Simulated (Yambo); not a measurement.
Consider the following.

```
MoSe2
1.0
    3.28337     0.00000     0.00000
   -1.64169     2.84348     0.00000
    0.00000     0.00000    16.30000
Se Mo
2 1
Direct
  0.33333   0.66667   0.89724
  0.33333   0.66667   0.10276
  0.66667   0.33333   0.00000
```

Workflow: PBE (stringent potentials; pw.x of Quantum ESPRESSO, ONCV potentials, without SOC), then G0W0 in Yambo (6×6×1 Γ-centred k mesh, bands 20 to 122 and a 6 Ry block in the screening, 122 bands in G with the Bruneval-Gonze terminator, plasmon pole fitted at 27.2 eV, slab-truncated Coulomb interaction, stochastic integration of W near q = 0).

### Question
Give the PBE and G0W0 gaps between the band edges found on this mesh, and say where the edges lie.

### Answer
Edges: K → K. PBE: 1.55 eV; G0W0: 2.25 eV. Convergence of the G0W0 settings was not tested. Spin-orbit splittings are left out.

Geometry relaxed with PBE+D3(BJ).
